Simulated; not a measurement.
**CrB-type AcSi**

The computed numbers are results of PBE, scalar-relativistic (no spin polarisation) in a plane-wave PAW code at 600 eV, Γ-centred 8×8×8 mesh, 0.05 eV Gaussian smearing; PAW files: the program's generated set soft_2.

```yaml
crystal:
  lattice:
    - [2.36957, -5.86528, 0.00000]
    - [2.36957, 5.86528, 0.00000]
    - [0.00000, 0.00000, 4.09774]
  atoms:
    - { symbol: Ac, position: [0.85818, 0.14182, 0.25000] }
    - { symbol: Ac, position: [0.14182, 0.85818, 0.75000] }
    - { symbol: Si, position: [0.56429, 0.43571, 0.25000] }
    - { symbol: Si, position: [0.43571, 0.56429, 0.75000] }
```

The start was a prototype's sites filled with these elements, not a measured cell.

The run above is the reference. The same cell was run again with other input settings; several of them aren't fit for production, so the rows show the settings' effect and aren't properties of the material.

```tsv
keys changed	outcome	ΔE (meV/atom)	P (GPa)	gap on the mesh (eV)	cell moment (μB)	largest force component (eV/Å)	SCF iterations	rough core-seconds	new warnings
none (reference)	converged	0.0	0.0	metal	–	0.004	–	–	–
scf.occupations.method: "gaussian" → "fermi_dirac"; scf.occupations.width: 0.05 → 0.3; basis.xc_grid: 1	converged	-7.6	0.5	metal	–	0.086	7	30	–
kpoints.mp_grid.grid: [8, 8, 8] → [4, 4, 4]; hamiltonian.dispersion: "d4"	converged	–	-4.9	metal	–	0.264	7	7	–
hamiltonian.dispersion: "d3bjatm"	converged	–	-4.4	metal	–	0.007	7	50	–
basis.ecutwfc: 600 → "250 eV"; scf.algorithm: "direct_min"; kpoints.mp_grid.shift: [0.5, 0.5, 0.5]	converged	8621.4	-0.8	metal	–	0.079	9	50	cutoff below recommended
hamiltonian.xc: "pbe" → "rpbe"	converged	–	1.3	metal	–	0.018	7	30	–
scf.mixing.preconditioner: "kerker_dos"; scf.n_extra_bands: 32	converged	0.0	0.0	metal	–	0.004	7	40	–
crystal.symmetry: {"detect": false}; scf.mixing.algorithm: "anderson"; scf.mixing.beta: 0.5	converged	0.0	0.0	metal	–	0.004	8	140	–
```

ΔE is the energy with the smearing extrapolated to zero. It is left out where the change alters the Hamiltonian or the spin treatment. The varied runs start from atomic densities (corrected by the program's trained start where that serves), with the default search for lower states unless a row changes it.

Q: What happens with these changes: hamiltonian.xc: "pbe" → "r2scan"; hamiltonian.hubbard: {"sites": [{"species": "Ac", "l": "f", "u_eff": 8.0}], "double_counting": "fll"}; hamiltonian.dispersion: "d3bj"?

A: outcome converged, P (GPa) 2.1, gap on the mesh (eV) metal, largest force component (eV/Å) 0.204, SCF iterations 8, rough core-seconds 90, new warnings dispersion damping borrowed; filled band counts differ across k points.

In «hamiltonian.xc: "pbe" → "r2scan"; hamiltonian.hubbard: {"sites": [{"species": "Ac", "l": "f", "u_eff": 8.0}], "double_counting": "fll"}; hamiltonian.dispersion: "d3bj"» the pressure rises though a dispersion correction pulls inward, so the other changes outweigh it.

The pair part of a dispersion correction pulls inward (a three-body part mostly pushes out), and in metals and ionic crystals with large ions it often overbinds.

1 further run (cut off, refused for memory, with changed atoms or starts, or in doubt) is left out.

Of the reference: Scalar-relativistic only: spin–orbit splittings of the heavy atoms' levels are missing.

Hardware for the timed runs behind this: 2 threads of Arm Neoverse V1. The hosts were shared, and the program was a development build.
